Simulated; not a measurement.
KNbO3 (cubic perovskite)

```
CELL_PARAMETERS angstrom
      3.99619     0.00000     0.00000
      0.00000     3.99619     0.00000
      0.00000     0.00000     3.99619
ATOMIC_POSITIONS crystal
  K  0.00000 0.00000 0.00000
  Nb 0.50000 0.50000 0.50000
  O  0.00000 0.50000 0.50000
  O  0.50000 0.50000 0.00000
  O  0.50000 0.00000 0.50000
```

The volume is varied about the relaxed value V₀ at fixed cell shape. Symmetry pins the atoms to their sites.

All values below come from r2SCAN (plane waves to 500 eV, PAW, scalar-relativistic). k mesh 9×9×9 (Γ-centred), Fermi-Dirac smearing 0.05 eV. The energy includes the smearing's −TS. KNbO3 is run without spin polarisation. KNbO3 was relaxed with its symmetry unable to fall. This is a high-temperature form of KNbO3. ΔE is measured from the relaxed starting cell.

```csv
V (Å³/atom),ΔE (meV/atom)
11.998,31.4
12.125,21.4
12.253,13.4
12.381,7.4
12.508,3.2
12.636,0.8
12.764,0.0
12.891,0.8
13.019,3.0
13.146,6.6
13.274,11.6
13.402,17.8
13.529,25.1
```

Problem. What is the fitted pressure derivative B₀′?

Solution. 4.5.

Problem. What bulk modulus B₀ follows from a third-order Birch-Murnaghan fit?

Solution. 195 GPa.

(Under strain, the slope of the energy per volume gives the stress and its curvature an elastic modulus.)
